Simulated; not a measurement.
Formation energies at 0 K from plane-wave PAW PBE, against the elements in the same set-up, with no fitted corrections:

| phase | ΔH_f (eV/atom) |
|---|---|
| Zr2Rh, I4/mcm (Rh on 4a, Zr on 8h) | -0.563 |
| ZrRh, CsCl type | -0.758 |

Is ZrRh3, Cu3Au type stable against these phases and the elements? Estimate its formation energy too.

Its ΔH_f is -0.696 eV/atom. The lowest competing mixture is 0.50 ZrRh + 0.50 Rh (fractions of atoms) at -0.379 eV/atom, so it lies 317 meV/atom below it and is stable within this set. The full set behind this holds at least three quarters of the ordered compounds of these elements in the selection from the Crystallography Open Database that was checked; others could change the result.

Standing as an ambient phase not checked: ZrRh3, Cu3Au type; Zr2Rh, I4/mcm (Rh on 4a, Zr on 8h); ZrRh, CsCl type. All cells were relaxed under the symmetry of their starts (and spin orders); stability against distortions was not tested throughout. Rows with no word on spin ran without spin polarisation. Scalar-relativistic: spin–orbit coupling is off unless named, which matters more the heavier the elements.

Potentials: the later of the program's two PAW sets.

Formation energies count from the lowest solids of the elements computed at the same level, not from gases.
